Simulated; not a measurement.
Write an input for a single-point calculation of ThIn2 with PBEsol (scalar-relativistic), a cutoff of 420 eV (density cutoff 4 times that), a Γ-centred 6×6×6 mesh and Gaussian smearing of 0.05 eV, without spin polarisation. Forces, stress and eigenvalues are wanted. The structure:
```
CELL_PARAMETERS angstrom
-2.0873098847 2.0873098847 5.1087794763
2.0873098847 -2.0873098847 5.1087794763
2.0873098847 2.0873098847 -5.1087794763
ATOMIC_POSITIONS crystal
Th 0.0000000000 0.0000000000 0.0000000000
In 0.3353000000 0.3353000000 0.0000000000
In 0.6647000000 0.6647000000 0.0000000000
```

```yaml
crystal:
  lattice:
    - [-2.0873098847, 2.0873098847, 5.1087794763]
    - [2.0873098847, -2.0873098847, 5.1087794763]
    - [2.0873098847, 2.0873098847, -5.1087794763]
  atoms:
    - { symbol: Th, position: [0.0, 0.0, 0.0] }
    - { symbol: In, position: [0.3353, 0.3353, 0.0] }
    - { symbol: In, position: [0.6647, 0.6647, 0.0] }
basis:
  ecutwfc: 420
  ecutrho_ratio: 4
kpoints:
  mp_grid: { grid: [6, 6, 6] }
hamiltonian:
  xc: pbesol
scf:
  occupations: { method: gaussian, width: 0.05 }
output:
  forces: true
  stress: true
  eigenvalues: true
```

Run as written, it has 38 valence electrons, 1677 plane waves at Γ, 16 symmetry operations and 30 irreducible k-points; it took 6 SCF iterations in all. It took roughly 7 core-seconds on a shared host.

The cell came from substitution into a structure type; no database entry of this phase was matched, which doesn't show that none exists.
